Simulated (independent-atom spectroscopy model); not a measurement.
Line intensities are computed for a thin foil, without absorption or detector efficiency. Only a fixed set of main lines is modelled (Kα, Kβ; from Sc Lℓ, Lη, Lα, Lβ1-4,6,15, Lγ1-3; from Gd Mα and Mβ, which are rough), and Siegbahn partners within 80 eV are merged at their weighted mean. Lines under 0.5 % are left out. Conditions: 120 keV beam, spectrum up to 20 keV.

Problem. Which composition gives this spectrum?

```
energy (keV)  relative intensity
       1.522                81.1
       1.570                20.9
       3.188                 3.8
       3.437                 1.2
       3.604               100.0
       3.844                43.6
       3.915                16.7
       3.980                0.78
       4.101                12.6
       4.349                 5.6
       4.600                 3.4
       6.545                 2.0
       7.411                44.5
       8.313                 3.6
       8.402                18.5
       8.537                 4.8
       8.757                 7.6
       9.780                 3.3
      10.121                 2.1
```

In this model the signal per atom, relative to the largest, is 1.00 for the peak at 1.522, 0.617 for the peak at 3.604.

A. Yb₄Sb₃
B. YbSb
C. Yb₅Sb₃
D. YbSb₂

Solution. D. Assignments: 1.522 Yb Mα1,2, 1.570 Yb Mβ, 3.188 Sb Lℓ, 3.437 Sb Lη, 3.604 Sb Lα1,2, 3.844 Sb Lβ1, 3.915 Sb Lβ3,4, 3.980 Sb Lβ6, 4.101 Sb Lβ2,15, 4.349 Sb Lγ1, 4.600 Sb Lγ2,3, 6.545 Yb Lℓ, 7.411 Yb Lα1,2, 8.313 Yb Lβ4, 8.402 Yb Lβ1, 8.537 Yb Lβ3, 8.757 Yb Lβ2,15, 9.780 Yb Lγ1, 10.121 Yb Lγ2,3. Intensity over signal per atom gives Yb 81.1/1.00 ≈ 81, Sb 100.0/0.617 ≈ 160, in the ratio 1 : 2.
